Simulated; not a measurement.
Input:

FeCo:
```
CELL_PARAMETERS angstrom
      1.26667     0.73131     4.09032
     -1.26667     0.73131     4.09032
      0.00000    -1.46262     4.09032
ATOMIC_POSITIONS crystal
  Fe 0.00000 0.00000 0.00000
  Co 0.50000 0.50000 0.50000
```
The run is spin-polarised.

This is the PBE-relaxed structure.

### Question
All from DFT-PBE with PAW potentials, unless another level is named. Predict the magnetic order.

### Answer
ferromagnetic.

Space group R-3m. A made-up cell: these elements were put on the sites of a structure type; neither database checked (COD, Materials Project) lists it. It is not the phase usual at ambient conditions (space group No. 221). The cell was relaxed with PBE under the symmetry of its start; whether a distortion lowers the energy is not shown. Magnetic state: ferromagnetic, chosen from 5 collinear starts compared on coarse meshes (ties went to the first, and starts can fall back to one state), not a proven ground state.

Potentials: the later of the program's two PAW sets.
